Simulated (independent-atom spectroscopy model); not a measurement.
X-ray reflectivity of TiN / InP

Model calculation of the specular X-ray reflectivity by Parratt recursion with Névot-Croce roughness and Henke factors; no beam divergence or background; θ is the grazing angle of incidence, not 2θ. Photon energy 8047.8 eV; layers from the top.

| layer | density (g/cm³) | thickness (nm) | roughness of its top (nm) |
| --- | --- | --- | --- |
| TiN | 5.04 | 10.8 | 0.38 |
| InP | 4.81 | substrate | 0.4 |

(θ (°), log₁₀ R): (0.100, -0.02), (0.150, -0.03), (0.200, -0.05), (0.250, -0.08), (0.300, -0.23), (0.350, -0.71), (0.400, -1.16), (0.450, -1.59), (0.500, -1.92), (0.550, -2.10), (0.600, -2.20), (0.650, -2.30), (0.700, -2.45), (0.750, -2.64), (0.800, -2.85), (0.850, -3.03), (0.900, -3.14), (0.950, -3.18), (1.000, -3.22), (1.050, -3.29), (1.100, -3.40), (1.150, -3.55), (1.200, -3.72), (1.250, -3.85), (1.300, -3.91), (1.350, -3.92), (1.400, -3.94), (1.450, -4.00), (1.500, -4.10), (1.550, -4.23), (1.600, -4.37), (1.650, -4.49), (1.700, -4.54), (1.750, -4.54), (1.800, -4.55), (1.850, -4.60), (1.900, -4.69), (1.950, -4.81), (2.000, -4.95), (2.050, -5.05), (2.100, -5.10), (2.150, -5.11), (2.200, -5.12), (2.250, -5.15), (2.300, -5.23), (2.350, -5.35), (2.400, -5.48), (2.450, -5.59), (2.500, -5.64), (2.550, -5.65), (2.600, -5.66), (2.650, -5.69), (2.700, -5.77), (2.750, -5.88), (2.800, -6.01), (2.850, -6.12), (2.900, -6.18), (2.950, -6.19), (3.000, -6.20), (3.050, -6.23)

The reflectivity stays below one half from 0.35° on. Away from its ends the grid shows no minima deeper than 0.02 in log₁₀ R, and log₁₀ R is -6.2 at 3.05°.
